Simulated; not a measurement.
Consider the following.

LaNiO3:
Space group R-3c, hexagonal axes (No. 167); a = b = 5.4079 Å, c = 12.9494 Å, α = β = 90.00°, γ = 120.00°

| atom | site | symmetry | x | y | z |
|---|---|---|---|---|---|
| La | 6a | 32 | 0.0000 | 0.0000 | 0.2500 |
| Ni | 6b | -3. | 0.0000 | 0.0000 | 0.0000 |
| O | 18e | .2 | 0.5479 | 0.5479 | 0.2500 |
(The calculation used a cell of 10 atoms; values per cell refer to that cell.)

This is the PBEsol-relaxed structure.

Problem. All from the unnamed program at the PBEsol level (PAW), unless another level is named. Predict the highest zone-centre frequency.

Solution. 602 cm⁻¹.

Problem. Give the bulk modulus (Birch–Murnaghan fit).

Solution. 1900 kbar.

The workflow started from a Materials Project entry (that database holds measured and hypothetical structures alike); the Crystallography Open Database files this formula in space group No. 167, but the cells were not matched. Whether it is the stable phase at ambient conditions was not checked. Symmetry was held in the PBEsol relaxation; its stability against distortions is not shown here. The workflow began spin-polarised and lost its moments. No Hubbard U is applied. The compound may be a true metal, but semilocal functionals without U, or a wrong spin order, can also close a gap. As this level gives no gap, phonon frequencies hold no LO–TO term and depend on the k-mesh and smearing (Fermi–Dirac, 0.1 eV here). Spin–orbit coupling is left out wherever it is not named.

Potentials: the earlier of the program's two PAW sets. The files were generated under PBE; for other functionals the program regenerates the frozen cores, and for LDA and PBEsol the local potential too.
